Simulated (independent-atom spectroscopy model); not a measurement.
**X-ray reflectivity of Rh / La₂O₃ / CdTe / Cu / Si**

Simulated: specular X-ray reflectivity by Parratt recursion with Névot-Croce roughness and Henke factors; no beam divergence or background; θ is the grazing angle of incidence, not 2θ. Photon energy 6930.3 eV; layers from the top.

| layer | density (g/cm³) | thickness (nm) | roughness of its top (nm) |
| --- | --- | --- | --- |
| Rh | 11.39 | 40.9 | 0.48 |
| La₂O₃ | 5.91 | 2.89 | 0.3 |
| CdTe | 5.85 | 42.2 | 0.42 |
| Cu | 7.74 | 7.47 | 0.38 |
| Si | 2.33 | substrate | 0.63 |

(θ (°), log₁₀ R): (0.060, -0.01), (0.070, -0.01), (0.080, -0.01), (0.090, -0.02), (0.100, -0.02), (0.110, -0.02), (0.120, -0.02), (0.130, -0.02), (0.140, -0.03), (0.150, -0.03), (0.160, -0.03), (0.170, -0.03), (0.180, -0.03), (0.190, -0.04), (0.200, -0.04), (0.210, -0.04), (0.220, -0.04), (0.230, -0.04), (0.240, -0.05), (0.250, -0.05), (0.260, -0.05), (0.270, -0.05), (0.280, -0.06), (0.290, -0.06), (0.300, -0.06), (0.310, -0.07), (0.320, -0.07), (0.330, -0.07), (0.340, -0.08), (0.350, -0.08), (0.360, -0.08), (0.370, -0.09), (0.380, -0.09), (0.390, -0.10), (0.400, -0.10), (0.410, -0.11), (0.420, -0.12), (0.430, -0.12), (0.440, -0.13), (0.450, -0.14)

Away from its ends the grid shows no minima deeper than 0.02 in log₁₀ R, and log₁₀ R is -0.1 at 0.45°.
